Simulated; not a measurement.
Input file for the program:

Input:
```yaml
crystal:
  lattice:
    - [-2.1373460587, 2.1373460587, 7.298379617]
    - [2.1373460587, -2.1373460587, 7.298379617]
    - [2.1373460587, 2.1373460587, -7.298379617]
  atoms:
    - { symbol: La, position: [0.5798082373, 0.5798082373, 0.0] }
    - { symbol: La, position: [0.3298082373, 0.8298082373, 0.5] }
    - { symbol: Si, position: [0.9995816264, 0.9995816264, 0.0] }
    - { symbol: Si, position: [0.7495816264, 0.2495816264, 0.5] }
    - { symbol: Pt, position: [0.1676101363, 0.1676101363, 0.0] }
    - { symbol: Pt, position: [0.9176101363, 0.4176101363, 0.5] }
kpoints:
  mp_grid: { grid: [13, 13, 13] }
  band_path:
    path:
      - [[0.0, 0.0, 0.0], [0.0, 0.0, 0.5], [0.25, 0.25, 0.25], [0.0, 0.5, 0.0], [0.0, 0.0, 0.0], [0.5, 0.5, -0.5], [0.2714405934, 0.7285594066, -0.2714405934]]  # Γ-X-P-N-Γ-M-S
      - [[-0.2714405934, 0.2714405934, 0.2714405934], [0.0, 0.0, 0.0]]  # S_0-Γ
      - [[0.0, 0.0, 0.5], [-0.0428811867, 0.0428811867, 0.5]]  # X-R
      - [[0.5, 0.5, -0.0428811867], [0.5, 0.5, -0.5]]  # G-M
    npoints: 12
hamiltonian:
  xc: r2scan
  pseudopotentials: { kind: paw }
scf:
  n_extra_bands: 12
  convergence: { dr2_threshold: 0.0000000001 }
  occupations: { method: gaussian, width: 0.05 }
checkpoint: { write: metal.run }
output:
  forces: true
  stress: true
  eigenvalues: true
  cutoff_correction: 700 eV
  dos:
    e_range: [-15.0, 12.0]
    de: 0.05
    nscf_kmesh: { grid: [20, 20, 20] }
    projected: { site_lists: { cell: [La, Pt, Si] } }
```

Output (shortened):

```
basis.fft_grid_basis auto: the FFT boxes are laid along the combinations [[1, 0, 1], [0, 1, 1], [0, 0, 1]] of the cell's own vectors, 4.275, 4.275 and 7.900 Å …
La: projections on atomic orbitals take those of the free atom [Kr 4d10] 4f0 5s2 5p6 5d1 6s2, of charge +0.00 (hamiltonian.pseudopotentials.projection_atoms) …
Pseudopotential: La, paw, valence charge 11
Pseudopotential: Si, paw, valence charge 4
Pseudopotential: Pt, paw, valence charge 18
Functional definition: r2SCAN
Crystal: 6 atoms, lattice volume = 133.363 Å³
Basis set: ecut = 500 eV, 3387 PW (Γ), FFT grids on a1+a3, a2+a3, a3, exchange–correlation on 128×128×240 points (64 copies of the dense FFT grid, shifted against one another)
Bands: 45, of which v1, the nominal top of the filled ones, is band 33 counted from 1 (32 counted from 0)
Symmetry: 8 space group operations
Space group: I41md (ITA 109), of the structure as read, at distance tolerance 5.1e-5 Å
k-points: 196 of 2197 (time reversal used)
SCF iter   1: F=—  HF=-38888.526299 eV  |F-HF|=—  |Δ(HF+E_count)|=         —  Δρ=1.51e-2  dr2=6.02e-1  dr2_τ=8.99e-2  ethr=1.77e-3  ⟨swp⟩=6.1  Hψ=34855  notcnv=0  defer=276
preconditioner: auto → Kerker (q_TF=auto, 2.426 Å⁻¹)
SCF iter   2: F=—  HF=-38888.558695 eV  |F-HF|=—  |Δ(HF+E_count)|=   3.24e-2  Δρ=5.16e-3  dr2=6.79e-2  dr2_τ=1.74e-2  ethr=9.11e-4  ⟨swp⟩=3.0  Hψ=14746  notcnv=0  defer=1382
SCF iter   3: F=—  HF=-38888.555040 eV  |F-HF|=—  |Δ(HF+E_count)|=   3.65e-3  Δρ=2.60e-3  dr2=1.67e-2  dr2_τ=3.07e-4  ethr=1.03e-4  ⟨swp⟩=3.5  Hψ=11835  notcnv=0  defer=1382
SCF iter   4: F=—  HF=-38888.553260 eV  |F-HF|=—  |Δ(HF+E_count)|=   1.78e-3  Δρ=5.56e-4  dr2=7.05e-4  dr2_τ=1.30e-5  ethr=2.53e-5  ⟨swp⟩=3.1  Hψ=12295  notcnv=0  defer=1382
SCF iter   5: F=—  HF=-38888.553309 eV  |F-HF|=—  |Δ(HF+E_count)|=   4.89e-5  Δρ=1.61e-4  dr2=5.35e-5  dr2_τ=2.68e-6  ethr=1.07e-6  ⟨swp⟩=2.1  Hψ=12935  notcnv=0  defer=1382
SCF iter   6: F=—  HF=-38888.553323 eV  |F-HF|=—  |Δ(HF+E_count)|=   1.33e-5  Δρ=5.46e-5  dr2=8.37e-6  dr2_τ=4.88e-7  ethr=8.11e-8  ⟨swp⟩=2.0  Hψ=10474  notcnv=0  defer=1382
SCF iter   7: F=—  HF=-38888.553318 eV  |F-HF|=—  |Δ(HF+E_count)|=   4.64e-6  Δρ=1.81e-5  dr2=8.15e-7  dr2_τ=7.56e-8  ethr=1.27e-8  ⟨swp⟩=2.0  Hψ=10759  notcnv=0  defer=1382
SCF iter   8: F=—  HF=-38888.553320 eV  |F-HF|=—  |Δ(HF+E_count)|=   1.94e-6  Δρ=6.23e-6  dr2=7.48e-8  dr2_τ=3.14e-9  ethr=1.23e-9  ⟨swp⟩=2.0  Hψ=10691  notcnv=0  defer=1382
SCF iter  11: F=-38888.553320 eV  HF=-38888.553320 eV  |F-HF|=2.91e-11  |Δ(HF+E_count)|=  7.28e-12  Δρ=6.16e-8  dr2=8.99e-12  dr2_τ=1.56e-13  ethr=1.00e-12  ⟨swp⟩=11.9  Hψ=44283  notcnv=0
SCF 1 converged in 11 iterations: F = -38888.553320 eV  dr2 = 8.99e-12
NSCF: frozen V_eff on 112 k-points
NSCF: frozen V_eff on 641 k-points
WARN: pass on a band path, mesh or list of k-points …
SCF converged after 11 iterations
Free energy (F): -38888.553320 eV
Harris-Foulkes:  -38888.553320 eV  (|F-HF|=2.91e-11)
Internal energy: -38888.547020 eV  (E = F + TS)
E sigma→0 (E₀):  -38888.550170 eV
Entropy (-TS):   -0.006300 eV (-1.050 meV/atom)
Estimated correction to a cutoff of 700 eV: -0.007949 eV
Fermi energy:    13.395418 eV
--- Per-component energies (eV) ---
  E_band       = -638.829761
  E_kinetic    = 1744.831038
  E_local      = -5649.145007  (includes V_loc(G=0)·N_el)
  E_nonlocal   = 637.726419
  E_hartree    = 2196.912265
  E_xc         = -871.692332
  E_vxc        = -1102.535676  (∫ρ·V_xc dr)
  E_paw        = -30874.277765  (= ΣΔE_a)
  E_vpaw       = -728.193580  (= ΣTr[D̂ρ^β])
  E_aug_tail   = 0.000307  (compensation charges beyond the density's cutoff)
  E_vtau       = 64.662284  (kinetic-family band-sum trace: ∫τ·v_τ [+ j·A + Jᵃ·Aᵃ] dr)
  E_ewald      = -6072.423116
  E_core_change = -0.478830  (= ΣΔE_core)
  E_smearing   = -0.006300  (= −TS)
  E_closure    = 0.000000  (closes the sum)
  Σ components = -38888.553320   (vs F -38888.553320, Δ=0.00e0)
  [band-id]    e_kinetic+e_local+e_nonlocal+2·e_hartree+e_vxc+e_vpaw+e_augmentation_tail+e_vtau = -638.829685   (vs E_band -638.829761, Δ=7.61e-5)
--- Forces (eV/Å), atoms counted from 1 ---
  atom   1  La     0.00000000     0.00000000    -0.00066139
  atom   2  La     0.00000000     0.00000000    -0.00066139
  atom   3  Si     0.00000000     0.00000000    -0.00043282
  atom   4  Si     0.00000000     0.00000000    -0.00043282
  atom   5  Pt     0.00000000     0.00000000     0.00109482
  atom   6  Pt     0.00000000     0.00000000     0.00109482
  max |Σ_I F_I| component: 1.23e-6 eV/Å
--- Stress (GPa, compression-positive) ---
       -0.001756       0.000000       0.000000
        0.000000      -0.001756       0.000000
        0.000000       0.000000       0.000500
  P = ⅓ Tr σ = -0.0010 GPa (-0.010 kbar)
--- Band table (eV; the first three rows and the last of 196) ---
  k-point 0: bands = ["-87.2477", "-87.2476", "-40.9210", "-40.9187", "-40.9171", "-40.9171", "-40.7625", "-40.7625", "-20.2137", "-20.1758", "-3.8773", "-3.4514", "-3.4514", "-3.3974", "-3.3974", "-3.3857", "3.4898", "5.2145", "7.9455", "8.1706", "8.7953", …
  k-point 1: bands = ["-87.2477", "-87.2476", "-40.9210", "-40.9188", "-40.9172", "-40.9172", "-40.7625", "-40.7625", "-20.2110", "-20.1747", "-3.8618", "-3.4770", "-3.4666", "-3.4261", "-3.4144", "-3.3787", "3.6128", "5.2193", "7.9875", "8.2097", "8.7243", …
  k-point 2: bands = ["-87.2477", "-87.2476", "-40.9209", "-40.9188", "-40.9174", "-40.9173", "-40.7627", "-40.7627", "-20.2038", "-20.1716", "-3.8200", "-3.5402", "-3.5071", "-3.4874", "-3.4584", "-3.3762", "3.9316", "5.2333", "8.0505", "8.3180", "8.5848", …
  k-point 195: bands = ["-87.2476", "-87.2476", "-40.9199", "-40.9199", "-40.9172", "-40.9171", "-40.7625", "-40.7625", "-20.1940", "-20.1937", "-3.6495", "-3.6412", "-3.4820", "-3.4653", "-3.3973", "-3.3800", "4.2837", "4.3012", "8.0372", "8.1157", "8.6665", …
```

Cost: about 16 core-minutes (a rough figure) on shared cores.

Space group I4_1md. The workflow started from a Materials Project entry (that database holds measured and hypothetical structures alike); the Crystallography Open Database copy checked does not list it. With Si and Pt taken as one species the cell has the higher symmetry I4_1/amd: the structure is an ordered variant of the α-ThSi₂ type. Its standing as an ambient phase is unchecked. Symmetry was held in the r²SCAN relaxation; its stability against distortions is not shown here. No spin polarisation was allowed. Spin–orbit coupling is left out wherever it is not named.

Potentials: the later of the program's two PAW sets.

The program is a plane-wave DFT code.
